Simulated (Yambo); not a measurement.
```xyz
4
Lattice="3.1115 0.0000 0.0000 0.0000 3.1115 0.0000 0.0000 0.0000 4.3797" Properties=species:S:1:pos:R:3 pbc="T T T"
N      1.5558     0.0000     3.2390
N      0.0000     1.5558     1.1407
Al     1.5558     1.5558     2.1898
Ga     0.0000     0.0000     0.0000
```

The PBEsol cell relaxed from Materials Project entry mp-1008556 was given an isotropic strain of -1 % on all lattice vectors, and the atoms were relaxed again.

**Question.** Where are the main features of Im ε from RPA with local fields on PBE bands (Yambo; 10×10×8 mesh, 41 bands, 4 Ry local-field block, 0.2 eV broadening; field along x)?

**Answer.** Peaks at 7.1 eV (7.8), 10.1 eV (5.0), 12.5 eV (5.3), heights in brackets. Peak heights and small wiggles depend on the k mesh. Convergence of the RPA response with its 10×10×8 mesh was not tested. No excitonic effects at this level. 

Spin-orbit coupling is not included.

The structure is a Materials Project entry; no match was found in the copy of COD used, and its stability was not checked.

The potentials are those of PseudoDojo's stringent table.
